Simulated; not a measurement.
Data:

BaCo2Ge2:
```yaml
crystal:
  lattice:
    - [-1.99096, 1.99096, 6.17333]
    - [1.99096, -1.99096, 6.17333]
    - [1.99096, 1.99096, -6.17333]
  atoms:
    - { symbol: Ba, position: [0.00000, 0.00000, 0.00000] }
    - { symbol: Co, position: [0.75000, 0.25000, 0.50000] }
    - { symbol: Co, position: [0.25000, 0.75000, 0.50000] }
    - { symbol: Ge, position: [0.65637, 0.65637, 0.00000] }
    - { symbol: Ge, position: [0.34363, 0.34363, 0.00000] }
```

This is the r²SCAN-relaxed structure.

### Question
All from the unnamed program at the r²SCAN level (PAW), unless another level is named. Predict the electronic character.

### Answer
metallic (no gap).

### Question
What about the formation energy from the elements (no fitted shifts)?

### Answer
-0.32 eV/atom.

### Question
Give the density of states at the Fermi level.

### Answer
0.28 states/eV per atom (mean over ±0.08 eV).

Space group I4/mmm. The workflow started from a Materials Project entry (that database holds measured and hypothetical structures alike); the Crystallography Open Database copy checked does not list it. Its standing as an ambient phase is unchecked. Symmetry was held in the r²SCAN relaxation; whether a distortion lowers the energy is not shown. No spin polarisation was allowed. The references are the lowest solids computed at this level, not always the standard phases. Spin–orbit coupling is left out wherever it is not named.

Potentials: the later of the program's two PAW sets.
